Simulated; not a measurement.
This guess for TiWC2 is about to be relaxed.

Space group P4/mmm (No. 123). a = 3.433 Å, b = 3.433 Å, c = 4.855 Å, α = 90.00°, β = 90.00°, γ = 90.00°
| atom | site | symmetry | x | y | z |
| --- | --- | --- | --- | --- | --- |
| Ti | 1d | 4/mmm | 0.5000 | 0.5000 | 0.5000 |
| W | 1a | 4/mmm | 0.0000 | 0.0000 | 0.0000 |
| C | 1b | 4/mmm | 0.0000 | 0.0000 | 0.5000 |
| C | 1c | 4/mmm | 0.5000 | 0.5000 | 0.0000 |

Method: DFT PBE, scalar-relativistic, plane waves, PAW. Cutoff 420 eV, Gaussian smearing, Γ-centred meshes. Cell and atoms relax first on a coarse mesh and then on a finer one. In between, the cell is made exact in the group found at 0.06 Å. In metals the finer mesh still leaves noise of several meV/atom or more. The steps can't lower the symmetry of their start. No spin polarisation in the relaxation; trial moments died out in a coarse test.

A guess keeps its type if space group and coordination stay and the shape of the cell changes little (axis ratios within about 15 %, angles within 6°); the volume may change.

Problem. Does this structure survive the relaxation?

Solution. It keeps its type. The symmetry stays P4/mmm (No. 123). The volume per atom shrinks by 28.4 %, from 14.3 to 10.2 Å³. The shortest distance goes from 2.43 Å (Ti–C and W–C) to 2.16 Å (Ti–C and W–C). The ratio c/a of the conventional cell changes by a factor of 0.99. Counting neighbours within 15 % of an atom's shortest distance, the start has C 6, Ti 6, W 6 and the end C 6, Ti 6, W 6.

The zero of energy is the elements' standard structures at the same level; no fitted shifts are applied.

Problem. At what energy does it end?

Solution. −0.41 eV/atom. Whether it is stable depends on the other phases of the system, which aren't compared here.

The last run used a 16×16×10 mesh (in the run's order of axes) for its 4-atom cell and Gaussian smearing of 0.10 eV. These runs have no spin–orbit coupling, which can matter for W. The reference form of C is held partly by dispersion forces, which this level lacks. A structure relaxed within its symmetry needn't be a true minimum.

Wall-clock times with 4 atoms in the input, where recorded: PBE single point (2 runs), 1.2 to 4.2 s each; PBE cell relaxation (2 runs), 8.2 to 51 s each. They ran on one thread of Intel Xeon 6975P-C (Granite Rapids). Launch command: `dft run input.yaml --threads 1 --pin off --max-ram 2560MiB --backend cpu --events-out ev --progress --plain --runs-dir out`. Each time covers all that its run computed. The hosts were shared, and the program was a development build.
